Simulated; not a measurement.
## NiSb: from a starting cell to a relaxed one

The start is a relaxed NiSb cell, doubled along one cell vector, shaken by Gaussian noise of σ = 0.08 Å a coordinate. The structure is fully relaxed (lattice and positions, P = 0) with PBE (plane waves to 420 eV, PAW, scalar-relativistic). The first steps use a coarse 9×9×6 k-mesh.

Starting cell:
```yaml
crystal:
  lattice:
    - [-1.90613, 1.90613, 4.87772]
    - [1.90613, -1.90613, 4.87772]
    - [3.81227, 3.81227, -9.75545]
  atoms:
    - { symbol: Ni, position: [0.74190, 0.24070, 0.25469] }
    - { symbol: Ni, position: [0.71768, 0.22071, 0.72585] }
    - { symbol: Ni, position: [0.00507, 0.99082, 0.00900] }
    - { symbol: Ni, position: [0.98100, 0.99464, 0.47918] }
    - { symbol: Sb, position: [0.51873, 0.47141, 0.99089] }
    - { symbol: Sb, position: [0.51586, 0.47748, 0.49363] }
    - { symbol: Sb, position: [0.25007, 0.75230, 0.25655] }
    - { symbol: Sb, position: [0.26012, 0.74829, 0.76221] }
```

Q: How much energy is released per atom?

A: 0.28 eV/atom.

Q: How does the volume change?

A: +3.0 %, from 17.72 to 18.26 Å³/atom.

Q: Is the parent structure recovered?

A: It does not go back: it reaches P-1 (No. 2), 0.26 eV/atom below the parent.

Q: What band gap does the relaxed structure have at this level?

A: Zero (metallic).

Q: Give the final cell and atomic positions.

A: 
```
CELL_PARAMETERS angstrom
      4.76239     0.00000     0.00000
      1.22826     5.77845     0.00000
      2.27850     1.46533     5.30721
ATOMIC_POSITIONS crystal
  Ni 0.63181 0.70483 0.37134
  Ni 0.38656 0.14105 0.15452
  Ni 0.61344 0.85895 0.84548
  Ni 0.36819 0.29517 0.62866
  Sb 0.18002 0.89940 0.68476
  Sb 0.75394 0.41862 0.76935
  Sb 0.24606 0.58138 0.23065
  Sb 0.81998 0.10060 0.31524
```

Final values are on a 11×9×9 k-mesh of the relaxed cell. No spin polarisation in the result. A magnetic state may lie lower.

The relaxed structure here is a generated cell of NiSb: the first start was made by placing the elements on the sites of a structure type, and the end was not matched to a known phase here, so it may be hypothetical.
